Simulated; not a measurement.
B:
```
B
1.0
   -1.14845     1.14845     1.14845
    1.14845    -1.14845     1.14845
    1.14845     1.14845    -1.14845
B
1
Direct
  0.00000   0.00000   0.00000
```

Relaxed with PBEsol. Special points in fractions of this cell's reciprocal vectors: Γ (0.000, 0.000, 0.000); H (0.500, -0.500, 0.500); N (0.000, 0.000, 0.500); P (0.250, 0.250, 0.250).

Question: List the band energies nearest the Fermi level at these points for PBEsol (plane waves, PAW).

Answer: In eV from the Fermi level; about four levels below and three above (degenerate sets whole), none deeper than 8.9 eV; … stands for higher levels left out; points with the same levels are listed once.

```tsv
k	below	above
Γ	–	…
N	-4.59	…
```

Space group Im-3m (bcc (W type)). The cell is a constructed one: a structure type filled with these elements; neither database checked (COD, Materials Project) lists it. It is not the phase usual at ambient conditions (space group No. 166). Symmetry was held in the PBEsol relaxation. At this level the phase is mechanically unstable.

Potentials: the earlier of the program's two PAW sets. The files were generated under PBE; for other functionals the program regenerates the frozen cores, and for LDA and PBEsol the local potential too.
